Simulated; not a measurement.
The relaxed structure here is a generated cell of MgB2: the first start was made by placing the elements on the sites of a structure type, and the end was not matched to a known phase here, so it may be hypothetical. Known forms of MgB2 include space group No. 191.

One stationary structure of MgB2. These are PBEsol (plane waves to 420 eV, PAW, scalar-relativistic) values and carry that method's errors.

```xyz
6
Lattice="2.7469 -1.5187 0.0000 2.7469 1.5187 0.0000 -1.0398 0.0000 7.4996" Properties=species:S:1:pos:R:3 pbc="T T T"
B      4.0447     0.0000     0.7580
B      2.2831     0.0000     0.8067
B      0.4093     0.0000     6.7417
B      2.1709     0.0000     6.6930
Mg     0.3600     0.0000     2.4815
Mg     4.0939     0.0000     5.0181
```

### Question
Find the space group and the Wyckoff positions (tolerance 0.01 Å).

### Answer
Space group C2/m (No. 12); a = 5.4938 Å, b = 3.0373 Å, c = 7.5714 Å, α = 90.00°, β = 97.89°, γ = 90.00°

```csv
atom,site,symmetry,x,y,z
B,4i,m,0.7554,0.0000,0.1011
B,4i,m,0.4359,0.0000,0.1076
Mg,4i,m,0.1282,0.0000,0.3309
```

### Question
Give the shortest distances between elements (the closest pairs, up to four, under 3.6 Å).

### Answer
B–B 1.76 Å; B–Mg 2.41 Å; Mg–Mg 3.04 Å.

- Volume per atom: 10.43 Å³
- Band gap: no gap (metallic)
- Density of states at the Fermi level: about 0.20 states/eV/atom (0.05 eV Fermi–Dirac broadening, 17×17×6 k-mesh)

No spin polarisation in the result.

The run could not lose the symmetry of its start, so the end can be a saddle point.

It was reached from a disturbed copy of a hypothetical P6/mmm (No. 191) cell of the Cu2Te type, against which it lies -0.19 eV/atom. That cell is not the known MgB2 (AlB2 type), which has the same space group.
